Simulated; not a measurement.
# What DFT gives for ZrGeS

```xyz
6
Lattice="3.5216 0.0000 0.0000 0.0000 3.5216 0.0000 0.0000 0.0000 7.7455" Properties=species:S:1:pos:R:3 pbc="T T T"
Ge    0.0000    0.0000    0.0000
Ge    1.7608    1.7608    0.0000
Zr    0.0000    1.7608    2.1300
Zr    1.7608    0.0000    5.6155
S     0.0000    1.7608    4.7790
S     1.7608    0.0000    2.9665
```

Method: PBE, no spin polarisation; PAW, plane waves to 420 eV, 7×7×4 Γ-centred mesh, fermi-dirac occupations (width 0.0118 eV), atoms fixed.

Which atom feels the largest force, and which way?

The largest is on Zr4 (and as large on other atoms): 0.44 eV/Å, components (0.00, 0.00, -0.44). It makes 71° with the line to a nearest neighbour, S5 at 2.63 Å.

Describe some of the short contacts.

Ge–Ge at 2.49 Å: least valence density 0.42 e/Å³ and ELF 0.56 there. Zr–S at 2.63 Å: least valence density 0.36 e/Å³ and ELF 0.23 there. Ge–Zr at 2.76 Å: least valence density 0.33 e/Å³ and ELF 0.40 there. Both are smooth PAW fields, read partly inside the augmentation spheres.

Metal or insulator?

It is a metal, with about 0.38 states/eV a cell as the mean within 0.25 eV of the Fermi level, mostly Zr d (67 %).

Which element gives electrons and which takes them?

Bader charges in e: Zr +1.66, Ge -0.53, S -1.13. In the mean Zr gives up most and S takes most.

Origin: a known structure type with other elements, at an estimated volume, so it need not be a known compound. Caveats: atoms or cell far from equilibrium.

The run behind this (6 atoms in its input) took 41 s of wall time on one thread (processor not recorded). The program was a development build.
